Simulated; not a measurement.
**Question.** HfTe2 (CdI2 type, P-3m1) is relaxed with plane-wave PAW PBE. What lattice parameters of the conventional cell result?

**Answer.** a = 3.980 Å, c = 7.201 Å.

**Question.** Give the free coordinates with the occupied sites.

**Answer.** In one choice of origin and axes:

| atom | site | symmetry | x | y | z |
|---|---|---|---|---|---|
| Hf | 1a | -3m. | 0.0000 | 0.0000 | 0.0000 |
| Te | 2d | 3m. | 0.3333 | 0.6667 | 0.2458 |

**Question.** Is it a metal or does it have a gap at this level?

**Answer.** No gap at this level.

The first step of the workflow began from a Materials Project structure, measured or hypothetical; the Crystallography Open Database copy checked does not list it. Whether it is the stable phase at ambient conditions was not checked. The cell was relaxed with PBE under the symmetry of its start; whether a distortion lowers the energy is not shown. The run is not spin-polarised. A crystal of weakly bound layers computed without a dispersion correction: the cell and the soft elastic constants depend strongly on that. Spin–orbit coupling is left out wherever it is not named.

Potentials: the later of the program's two PAW sets.
